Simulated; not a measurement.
TiPbO3 (cubic perovskite)

```
CELL_PARAMETERS angstrom
      3.96644     0.00000     0.00000
      0.00000     3.96644     0.00000
      0.00000     0.00000     3.96644
ATOMIC_POSITIONS crystal
  Pb 0.00000 0.00000 0.00000
  Ti 0.50000 0.50000 0.50000
  O  0.00000 0.50000 0.50000
  O  0.50000 0.50000 0.00000
  O  0.50000 0.00000 0.50000
```

The slice is a {100} plane (indices of the conventional cell) through the point (0.500, 0.500, 0.000) (fractional), spanned by u = [100] and v = [010] in vectors of this cell: u (3.97 Å) and v (3.97 Å, at 90° to u). It covers one period; positions are fractions (u, v).

The numbers are results of PBE (plane waves to 420 eV, PAW, scalar-relativistic), not measurements. k mesh 8×8×8. Near the nuclei the fields are pseudised (PAW); where an atom keeps semicore shells as valence, they peak there. Spin-orbit coupling is left out, though Pb is heavy. This is a high-temperature form of TiPbO3. TiPbO3 is run without spin polarisation. TiPbO3 was relaxed with its symmetry unable to fall.

Problem. Around which element is the density of the highest valence band (whole band, smooth part) largest on this plane?

Solution. O. Mean over a disc round each atom, of radius 0.45 times the shortest bond: O 0.164, Pb 0.035 e/Å³.

Problem. Around which element is the density of the lowest conduction band (whole band as if filled, smooth part) largest on this plane?

Solution. O. Mean over a disc round each atom, of radius 0.45 times the shortest bond: O 0.022, Pb 0.003 e/Å³.

Problem. Sketch the electrostatic potential energy of an electron, from the cell's mean on this plane as a map.

Solution. 
| v \ u | 0.00 | 0.08 | 0.17 | 0.25 | 0.33 | 0.42 | 0.50 | 0.58 | 0.67 | 0.75 | 0.83 | 0.92 |
|---|---|---|---|---|---|---|---|---|---|---|---|---|
| 0.92 | x | x | x | 8.9 | 8.8 | 7.9 | 7.6 | 7.9 | 8.8 | 8.9 | x | x |
| 0.83 | x | x | 8.0 | 8.1 | 6.3 | 4.3 | 3.5 | 4.3 | 6.3 | 8.1 | 8.0 | x |
| 0.75 | 8.6 | 8.9 | 8.1 | 5.3 | <1.0 | <1.0 | <1.0 | <1.0 | <1.0 | 5.3 | 8.1 | 8.9 |
| 0.67 | 9.5 | 8.8 | 6.3 | <1.0 | <1.0 | x | x | x | <1.0 | <1.0 | 6.3 | 8.8 |
| 0.58 | 9.0 | 7.9 | 4.3 | <1.0 | x | x | x | x | x | <1.0 | 4.3 | 7.9 |
| 0.50 | 8.9 | 7.6 | 3.5 | <1.0 | x | x | x | x | x | <1.0 | 3.5 | 7.6 |
| 0.42 | 9.0 | 7.9 | 4.3 | <1.0 | x | x | x | x | x | <1.0 | 4.3 | 7.9 |
| 0.33 | 9.5 | 8.8 | 6.3 | <1.0 | <1.0 | x | x | x | <1.0 | <1.0 | 6.3 | 8.8 |
| 0.25 | 8.6 | 8.9 | 8.1 | 5.3 | <1.0 | <1.0 | <1.0 | <1.0 | <1.0 | 5.3 | 8.1 | 8.9 |
| 0.17 | x | x | 8.0 | 8.1 | 6.3 | 4.3 | 3.5 | 4.3 | 6.3 | 8.1 | 8.0 | x |
| 0.08 | x | x | x | 8.9 | 8.8 | 7.9 | 7.6 | 7.9 | 8.8 | 8.9 | x | x |
| 0.00 | x | x | x | 8.6 | 9.5 | 9.0 | 8.9 | 9.0 | 9.5 | 8.6 | x | x |

Values: electrostatic potential energy of an electron, from the cell's mean, in eV. Points within 0.8 Å of a nucleus are blanked (x), as the pseudised field means little there. Values under 1 eV are set to 1. The zero, the cell's mean, hangs on the PAW cores.
